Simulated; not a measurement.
TaS2:
```cif
data_S4Ta2
_chemical_formula_sum 'Ta2 S4'
_space_group_name_H-M_alt 'P63/mmc'
_space_group_IT_number 194
_space_group_name_Hall '-P 6c 2c'
_cell_length_a 3.26968
_cell_length_b 3.26968
_cell_length_c 11.98151
_cell_angle_alpha 90.000
_cell_angle_beta 90.000
_cell_angle_gamma 120.000
loop_
_atom_site_label
_atom_site_type_symbol
_atom_site_symmetry_multiplicity
_atom_site_Wyckoff_symbol
_atom_site_fract_x
_atom_site_fract_y
_atom_site_fract_z
_atom_site_occupancy
Ta1 Ta 2 c 0.33333 0.66667 0.25000 1
S1 S 4 f 0.66667 0.33333 0.12043 1
```

Relaxed at zero pressure with LDA in a plane-wave PAW code.

Q: The volume is lowered by 9 % and shape and atoms relax at that volume. What pressure results, and how do the axes share the change?

A: 6.6 GPa; a -1.7 %, b -1.7 %, c -5.8 %; the energy rises by 28 meV/atom.

Q: Give the new structure.

A: 
Space group P6₃/mmc (No. 194); a = b = 3.2140 Å, c = 11.2843 Å, α = β = 90.00°, γ = 120.00°

| atom | site | symmetry | x | y | z |
|---|---|---|---|---|---|
| Ta | 2c | -6m2 | 0.3333 | 0.6667 | 0.2500 |
| S | 4f | 3m. | 0.6667 | 0.3333 | 0.1121 |

The phase is kept; no other phase was compared at this pressure.

Space group P6_3/mmc. The cell is a constructed one: a structure type filled with these elements; the Crystallography Open Database files this formula in space group No. 194, but the cells were not matched. It is not the phase usual at ambient conditions (space group No. 164). Symmetry was held in the LDA relaxation; of distortions, only those at the zone centre were tested. The run is not spin-polarised. A crystal of weakly bound layers computed without a dispersion correction: the cell and the soft elastic constants depend strongly on that. Scalar-relativistic: spin–orbit coupling is off unless named, which matters more the heavier the elements.

Potentials: the later of the program's two PAW sets.
